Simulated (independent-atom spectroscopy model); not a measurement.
# X-ray reflectivity of HfO₂ / B₄C / Si

Model calculation of the specular X-ray reflectivity by Parratt recursion with Névot-Croce roughness and Henke factors; no beam divergence or background; θ is the grazing angle of incidence, not 2θ. Photon energy 10000 eV; layers from the top.

```csv
layer,density (g/cm³),thickness (nm),roughness of its top (nm)
HfO₂,9.35,43.7,0.82
B₄C,2.5,3.9,0.96
Si,2.33,substrate,0.35
```

(θ (°), log₁₀ R): (0.070, -0.03), (0.090, -0.03), (0.110, -0.04), (0.130, -0.05), (0.150, -0.06), (0.170, -0.07), (0.190, -0.09), (0.210, -0.10), (0.230, -0.13), (0.250, -0.15), (0.270, -0.20), (0.290, -0.27), (0.310, -0.45), (0.330, -0.69), (0.350, -0.98), (0.370, -1.08), (0.390, -1.39), (0.410, -1.42), (0.430, -1.53), (0.450, -1.89), (0.470, -1.75), (0.490, -1.87), (0.510, -2.27), (0.530, -2.11), (0.550, -2.10), (0.570, -2.52), (0.590, -2.54), (0.610, -2.35), (0.630, -2.59), (0.650, -2.99), (0.670, -2.70), (0.690, -2.68), (0.710, -3.10), (0.730, -3.22), (0.750, -2.93), (0.770, -3.06), (0.790, -3.54), (0.810, -3.40), (0.830, -3.21), (0.850, -3.44), (0.870, -3.89), (0.890, -3.61), (0.910, -3.50), (0.930, -3.82), (0.950, -4.16), (0.970, -3.84), (0.990, -3.81), (1.010, -4.17), (1.030, -4.41), (1.050, -4.11), (1.070, -4.13), (1.090, -4.51), (1.110, -4.66), (1.130, -4.38), (1.150, -4.44), (1.170, -4.83), (1.190, -4.91), (1.210, -4.67), (1.230, -4.75), (1.250, -5.14)

The reflectivity stays below one half from 0.31° on. Away from its ends the grid shows 11 minima deeper than 0.02 in log₁₀ R, and log₁₀ R is -5.1 at 1.25°. Above the critical angle this step would barely resolve the fastest fringes.
